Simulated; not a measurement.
## How far is this TlZn from the hull?

Theory: DFT PBE, scalar-relativistic, plane waves, PAW. All cells share a 420 eV cutoff and Γ-centred k meshes spaced at most about 0.3 Å⁻¹ (about 0.25 or finer for metals, 2π included). No spin polarisation.

Formation energies are uncorrected and refer to the elements' standard structures at the same level.

Temperature and zero-point effects are left out. These runs have no spin–orbit coupling, which can matter for Tl.

The competitors are the elements and 2 reference phases of this chemical system (from databases or known types: Tl3Zn, TlZn3), relaxed at the same level; other known phases may be missing.

The candidate was reached from: close-packed layers stacked AB.

```cif
data_structure
_symmetry_space_group_name_H-M 'P 1'
_symmetry_Int_Tables_number 1
_cell_length_a 3.5544
_cell_length_b 3.5544
_cell_length_c 4.5457
_cell_angle_alpha 90.000
_cell_angle_beta 90.000
_cell_angle_gamma 120.000
_cell_volume 49.74
loop_
_atom_site_label
_atom_site_type_symbol
_atom_site_fract_x
_atom_site_fract_y
_atom_site_fract_z
_atom_site_occupancy
Zn1 Zn 0.00000 0.00000 0.50000 1
Tl1 Tl 0.66667 0.33333 0.00000 1
```

**Question.** Into what would it decompose?

**Answer.** Its formation energy is 0.207 eV/atom. The lowest competing mixture at this composition is this:

```csv
phase,space group,source,share of atoms,ΔE_f (eV/atom)
Tl,-,element,0.5000,-0.0058
Zn,-,element,0.5000,-0.0039
```

The lowest database cells of Tl (-0.0058) and Zn (-0.0039) lie slightly below the reference, hence the non-zero entries.

The mixture lies at -0.005 eV/atom, and the candidate lies 0.21 eV/atom above it. The candidate matches no cell in the subsets of the Crystallography Open Database and the Materials Project at hand. The margin is far too high for a likely synthesis. It has the tungsten carbide type.
